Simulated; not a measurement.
Ru:
```cif
data_Ru2
_chemical_formula_sum 'Ru2'
_space_group_name_H-M_alt 'P63/mmc'
_space_group_IT_number 194
_space_group_name_Hall '-P 6c 2c'
_cell_length_a 2.69050
_cell_length_b 2.69050
_cell_length_c 4.25101
_cell_angle_alpha 90.000
_cell_angle_beta 90.000
_cell_angle_gamma 120.000
loop_
_atom_site_label
_atom_site_type_symbol
_atom_site_symmetry_multiplicity
_atom_site_Wyckoff_symbol
_atom_site_fract_x
_atom_site_fract_y
_atom_site_fract_z
_atom_site_occupancy
Ru1 Ru 2 c 0.33333 0.66667 0.25000 1
```

Relaxed with PBEsol.

Question: Decompose the optical modes at the zone centre into irreducible representations, and say which are infrared and Raman allowed.

Answer: Point group 6/mmm: Γ_opt = B1g + E2g. Infrared: none. Raman: E2g.

Question: Assign frequencies (DFPT, PBEsol (plane waves, PAW)).

Answer: E2g 200, B1g 263 cm⁻¹.

Subscripts of B labels follow the axes of the standard setting.

Space group P6_3/mmc (hcp (Mg type)). The PBEsol relaxation kept the symmetry of its start; of distortions, only those at the zone centre were tested. The run is not spin-polarised. As this level gives no gap, phonon frequencies hold no LO–TO term and depend on the k-mesh and smearing (Fermi–Dirac, 0.1 eV here).

Potentials: the earlier of the program's two PAW sets. The files were generated under PBE; for other functionals the program regenerates the frozen cores, and for LDA and PBEsol the local potential too.
